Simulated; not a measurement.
ScPd:
```xyz
2
Lattice="3.3158 0.0000 0.0000 0.0000 3.3158 0.0000 0.0000 0.0000 3.3158" Properties=species:S:1:pos:R:3 pbc="T T T"
Sc     1.6579     1.6579     1.6579
Pd     0.0000     0.0000     0.0000
```

Relaxed with PBE. Special points in fractions of this cell's reciprocal vectors: Γ (0.000, 0.000, 0.000); X (0.000, 0.500, 0.000); M (0.500, 0.500, 0.000); R (0.500, 0.500, 0.500).

**Question.** List the band energies nearest the Fermi level at these points for DFT-PBE with PAW potentials.

**Answer.** In eV from the Fermi level; about four levels below and three above (degenerate sets whole), none deeper than 8.9 eV; points with the same levels are listed once.

```csv
k,below,above
Γ,-4.52 -4.52 -2.78 -2.78 -2.78,1.13 1.13 3.12 3.12 3.12
X,-3.06 -3.06 -2.96 -2.51 -0.73,0.06 1.29 1.29
M,-3.52 -3.52 -1.94 -0.55,0.61 0.61 1.58
R,-1.90 -1.90 -1.06 -1.06 -1.06,3.51 3.51 5.50
```

Space group Pm-3m (CsCl type). The first step of the workflow began from a Materials Project structure, measured or hypothetical; the Crystallography Open Database files this formula in space group No. 221, but the cells were not matched. Its standing as an ambient phase is unchecked. Symmetry was held in the PBE relaxation; its stability against distortions is not shown here. No spin polarisation was allowed. Spin–orbit coupling is left out wherever it is not named.

Potentials: the later of the program's two PAW sets.
